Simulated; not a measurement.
The relaxed structure here is a generated cell of InAs: the first start was made by placing the elements on the sites of a structure type, and the end was not matched to a known phase here, so it may be hypothetical. Known forms of InAs include space group No. 216.

One stationary structure of InAs. Space group Pm-3m (No. 221), CsCl type. Method: r2SCAN (plane waves to 500 eV, PAW, scalar-relativistic).

```cif
data_AsIn
_chemical_formula_sum 'In1 As1'
_space_group_name_H-M_alt 'Pm-3m'
_space_group_IT_number 221
_space_group_name_Hall '-P 4 2 3'
_cell_length_a 3.54381
_cell_length_b 3.54381
_cell_length_c 3.54381
_cell_angle_alpha 90.000
_cell_angle_beta 90.000
_cell_angle_gamma 90.000
loop_
_atom_site_label
_atom_site_type_symbol
_atom_site_symmetry_multiplicity
_atom_site_Wyckoff_symbol
_atom_site_fract_x
_atom_site_fract_y
_atom_site_fract_z
_atom_site_occupancy
In1 In 1 a 0.00000 0.00000 0.00000 1
As1 As 1 b 0.50000 0.50000 0.50000 1
```

| Property | Result |
|---|---|
| Volume per atom | 22.25 Å³ |
| Band gap | zero (metallic) |
| Density of states at the Fermi level | about 0.49 states/eV/atom (0.05 eV Fermi–Dirac broadening, 13×13×13 k-mesh) |
| Shortest distances | As–In 3.07 Å; As–As 3.54 Å; In–In 3.54 Å |
| k-mesh | 13×13×13 |

No spin polarisation in the result.

The run could not lower the symmetry of its start; a shaken copy of this end point relaxes with r2SCAN to P6₃mc (No. 186), 0.60 eV/atom lower.
